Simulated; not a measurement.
TePb (rock salt, space group No. 225) under volume change, LDA (plane waves, PAW), scaled uniformly.

```json
[
 {"V (Å³/atom)": "29.551", "E − E(relaxed) (meV/atom)": "?", "P (GPa)": "?", "gap on the k-mesh (eV)": "?"},
 {"V (Å³/atom)": "30.525", "E − E(relaxed) (meV/atom)": "20.0", "P (GPa)": "3.48", "gap on the k-mesh (eV)": "0.43"},
 {"V (Å³/atom)": "31.500", "E − E(relaxed) (meV/atom)": "4.7", "P (GPa)": "1.59", "gap on the k-mesh (eV)": "0.51"},
 {"V (Å³/atom)": "32.474", "E − E(relaxed) (meV/atom)": "0.0", "P (GPa)": "0.00", "gap on the k-mesh (eV)": "0.58"},
 {"V (Å³/atom)": "33.448", "E − E(relaxed) (meV/atom)": "4.2", "P (GPa)": "-1.35", "gap on the k-mesh (eV)": "0.64"},
 {"V (Å³/atom)": "34.422", "E − E(relaxed) (meV/atom)": "16.0", "P (GPa)": "-2.49", "gap on the k-mesh (eV)": "0.70"},
 {"V (Å³/atom)": "35.397", "E − E(relaxed) (meV/atom)": "?", "P (GPa)": "?", "gap on the k-mesh (eV)": "?"}
]
```

Complete the blanks.


- 29.551, E − E(relaxed) (meV/atom): 47.7
- 29.551, P (GPa): 5.71
- 29.551, gap on the k-mesh (eV): 0.34
- 35.397, E − E(relaxed) (meV/atom): 34.2
- 35.397, P (GPa): -3.46
- 35.397, gap on the k-mesh (eV): 0.74

What does a third-order Birch–Murnaghan fit give for V₀, B₀ and B′?

V₀ = 32.47 Å³/atom, B₀ = 48.8 GPa, B′ = 4.5.

How does the gap respond to pressure near equilibrium?

dE_g/d ln V ≈ 2.2 eV, so dE_g/dP = −(dE_g/d ln V)/B₀ ≈ -46 meV/GPa (for the gap sampled on this mesh).

Space group Fm-3m (rock salt). The cell was relaxed with LDA under the symmetry of its start. Spin–orbit coupling is left out wherever it is not named.

Potentials: the earlier of the program's two PAW sets. The files were generated under PBE; for other functionals the program regenerates the frozen cores, and for LDA and PBEsol the local potential too.
